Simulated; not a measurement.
## From the elastic tensor of ZrRh₃ at 25 GPa (stress–strain coefficients) to moduli and sound speeds

All numbers below come from an electronic-structure code, DFT PBEsol, scalar-relativistic, plane waves, PAW. Plane waves to 420 eV; Γ-centred k mesh 12×12×12; Fermi-Dirac smearing of 0.15 eV. No spin polarisation.

Symmetry: Pm-3m, No. 221, cubic system. Conventional cell: a = 3.796 Å, b = 3.796 Å, c = 3.796 Å, α = 90.00°, β = 90.00°, γ = 90.00°. Around Zr (site symmetry m-3m) lie 12 Rh at 2.68 Å. Around Rh (site symmetry 4/mmm) lie 4 Zr at 2.68 Å and 8 Rh at 2.68 Å.

In a metal, frequencies and elastic constants depend on the k mesh and the smearing, soft modes and shear constants most. Other phases may be more stable at this pressure.

Relaxed-ion constants (GPa, on the Cartesian axes of the calculation):
```
484.2 278.2 278.2   0.0   0.0   0.0
278.2 484.2 278.2   0.0   0.0   0.0
278.2 278.2 484.2   0.0   0.0   0.0
  0.0   0.0   0.0 214.4   0.0   0.0
  0.0   0.0   0.0   0.0 214.4   0.0
  0.0   0.0   0.0   0.0   0.0 214.4
```

Density 12.140 g/cm³; 4 atoms in 54.70 Å³.

The values that follow are for a polycrystal of randomly turned grains, by Hill's mean where one number stands.

With S = C⁻¹: B_V = (C11+C22+C33+2(C12+C13+C23))/9, G_V = (C11+C22+C33−C12−C13−C23+3(C44+C55+C66))/15, 1/B_R = S11+S22+S33+2(S12+S13+S23), 15/G_R = 4(S11+S22+S33−S12−S13−S23)+3(S44+S55+S66); Hill is their mean. Then v_l = √((B+4G/3)/ρ), v_t = √(G/ρ), v_m = [(2/v_t³+1/v_l³)/3]^(−1/3) and Θ = (ħ/k_B)·v_m·(6π²n/V)^(1/3) for n atoms in the volume V; E = 9BG/(3B+G), ν = (3B−2G)/(2(3B+G)) and A^U = 5G_V/G_R + B_V/B_R − 6.

```json
{
  "Bulk modulus, Voigt / Reuss / Hill": "346.9 / 346.9 / 346.9 GPa",
  "Shear modulus, Voigt / Reuss / Hill": "169.8 / 149.7 / 159.7 GPa",
  "Young's modulus": "415 GPa",
  "Poisson ratio": "0.300",
  "Pugh ratio B/G": "2.17",
  "Universal anisotropy index": "0.67",
  "Longitudinal and transverse sound speeds": "6791 and 3627 m/s",
  "Debye temperature from the mean sound speed": "504 K"
}
```

Cost: 1 run of about 2.6 core-minutes, on Arm Neoverse V1 (shared hosts).